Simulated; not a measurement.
A run. Input:

Input:
```yaml
crystal:
  lattice:
    - [-1.6608787987, 1.6608787987, 1.6608787987]
    - [1.6608787987, -1.6608787987, 1.6608787987]
    - [1.6608787987, 1.6608787987, -1.6608787987]
  atoms:
    - { symbol: Li, position: [0.0, 0.0, 0.0] }
kpoints:
  mp_grid: { grid: [17, 17, 17] }
  band_path:
    path:
      - [[0.0, 0.0, 0.0], [0.5, -0.5, 0.5], [0.0, 0.0, 0.5], [0.0, 0.0, 0.0], [0.25, 0.25, 0.25], [0.5, -0.5, 0.5]]  # Γ-H-N-Γ-P-H
      - [[0.25, 0.25, 0.25], [0.0, 0.0, 0.5]]  # P-N
    npoints: 18
basis: { xc_grid: 2 }
hamiltonian:
  xc: pbe
  dispersion: d3bj
  pseudopotentials: { kind: paw }
scf:
  n_extra_bands: 8
  convergence: { dr2_threshold: 0.0000000001 }
  occupations: { method: gaussian, width: 0.1 }
checkpoint: { write: metal.run }
output:
  forces: true
  stress: true
  eigenvalues: true
  cutoff_correction: 700 eV
  dos:
    e_range: [-15.0, 12.0]
    de: 0.05
    nscf_kmesh: { grid: [26, 26, 26] }
    projected: { site_lists: { cell: [Li] } }
```

Output (shortened):

```
Pseudopotential: Li, paw, valence charge 3
Functional definition: PBE
Crystal: 1 atoms, lattice volume = 18.326 Å³
Basis set: ecut = 420 eV, 369 PW (Γ), exchange–correlation on 40×40×40 points (8 copies of the dense FFT grid, shifted against one another)
Bands: 10, of which v1, the nominal top of the filled ones, is band 2 counted from 1 (1 counted from 0)
Symmetry: 48 space group operations
Space group: Im-3m (ITA 229), of the structure as read, at distance tolerance 2.6e-5 Å
k-points: 165 of 4913
SCF iter   1: F=—  HF=-204.864467 eV  |F-HF|=—  |Δ(HF+E_count)|=         —  Δρ=1.17e-4  dr2=3.99e-7  ethr=1.77e-3  ⟨swp⟩=4.4  Hψ=10194  notcnv=0  defer=163
preconditioner: auto → none
SCF iter   2: F=—  HF=-204.864465 eV  |F-HF|=—  |Δ(HF+E_count)|=   2.93e-6  Δρ=5.69e-5  dr2=9.67e-8  ethr=1.33e-8  ⟨swp⟩=2.0  Hψ=3225  notcnv=0  defer=216
SCF iter   3: F=—  HF=-204.864465 eV  |F-HF|=—  |Δ(HF+E_count)|=   7.23e-8  Δρ=4.22e-6  dr2=1.50e-9  ethr=3.22e-9  ⟨swp⟩=2.0  Hψ=1450  notcnv=0  defer=216
SCF iter   4: F=—  HF=-204.864465 eV  |F-HF|=—  |Δ(HF+E_count)|=   5.62e-9  Δρ=1.75e-6  dr2=2.05e-10  ethr=4.99e-11  ⟨swp⟩=2.0  Hψ=1445  notcnv=0  defer=216
iter 5 did not close the SCF: its close was put off for the readings that it lacked (scf_convergence_deferred on its scf_iter line)
SCF iter   5: F=-204.864465 eV  HF=-204.864465 eV  |F-HF|=1.47e-11  |Δ(HF+E_count)|=  8.76e-11  Δρ=4.22e-7  dr2=1.55e-11  ethr=6.85e-12  ⟨swp⟩=2.0  Hψ=1444  notcnv=0  defer=216
SCF iter   6: F=-204.864465 eV  HF=-204.864465 eV  |F-HF|=0.00e0  |Δ(HF+E_count)|=  1.18e-11  Δρ=1.16e-8  dr2=1.17e-14  ethr=1.00e-12  ⟨swp⟩=4.1  Hψ=6488  notcnv=0
SCF 1 converged in 6 iterations: F = -204.864465 eV  dr2 = 1.17e-14
NSCF: frozen V_eff on 110 k-points
NSCF: frozen V_eff on 511 k-points
SCF converged after 6 iterations
Free energy (F): -204.864465 eV
Harris-Foulkes:  -204.864465 eV  (|F-HF|=0.00e0)
Internal energy: -204.861727 eV  (E = F + TS)
E sigma→0 (E₀):  -204.863096 eV
Entropy (-TS):   -0.002737 eV (-2.737 meV/atom)
Estimated correction to a cutoff of 700 eV: -0.000242 eV
Fermi energy:    1.387249 eV
--- Per-component energies (eV) ---
  E_band       = -89.994961
  E_kinetic    = 21.568139
  E_local      = -129.039600  (includes V_loc(G=0)·N_el)
  E_nonlocal   = -33.195685
  E_hartree    = 38.239502
  E_xc         = -10.230709
  E_vxc        = -13.175766  (∫ρ·V_xc dr)
  E_paw        = -21.024897  (= ΣΔE_a)
  E_vpaw       = -12.631076  (= ΣTr[D̂ρ^β])
  E_aug_tail   = 0.000023  (compensation charges beyond the density's cutoff)
  E_ewald      = -70.991490
  E_disp       = -0.187011  (pairwise vdW)
  E_smearing   = -0.002737  (= −TS)
  E_closure    = 0.000000  (closes the sum)
  Σ components = -204.864465   (vs F -204.864465, Δ=0.00e0)
  [band-id]    e_kinetic+e_local+e_nonlocal+2·e_hartree+e_vxc+e_vpaw+e_augmentation_tail = -89.994960   (vs E_band -89.994961, Δ=1.28e-6)
--- Forces (eV/Å), atoms counted from 1 ---
  atom   1  Li     0.00000000     0.00000000     0.00000000
  max |Σ_I F_I| component: 0.0 eV/Å
--- Stress (GPa, compression-positive) ---
        0.011078       0.000000       0.000000
        0.000000       0.011078       0.000000
        0.000000       0.000000       0.011078
  P = ⅓ Tr σ = 0.0111 GPa (0.111 kbar)
--- Band table (eV; the first three rows and the last of 165) ---
  k-point 0: bands = ["-44.9870", "-2.3423", "17.0607", "17.0607", "17.0607", "22.0305", "22.0305", "22.0305", "23.0335", "23.0335"]
  k-point 1: bands = ["-44.9861", "-2.2745", "16.5772", "16.6892", "16.9325", "20.8698", "21.0629", "22.2962", "22.5851", "22.6548"]
  k-point 2: bands = ["-44.9833", "-2.0707", "15.1466", "15.8826", "16.5665", "19.8000", "19.8100", "21.8653", "23.2573", "23.9404"]
  k-point 164: bands = ["-44.9396", "6.7080", "7.3034", "7.3034", "9.6438", "10.2159", "16.3606", "31.5343", "31.5343", "32.1897"]
```

Cost: roughly 6 core-seconds on shared cores.

The PBE+D3(BJ) relaxation kept the symmetry of its start. The pairwise dispersion correction was not fitted to metals.

Potentials: the later of the program's two PAW sets.

The program is a plane-wave DFT code.
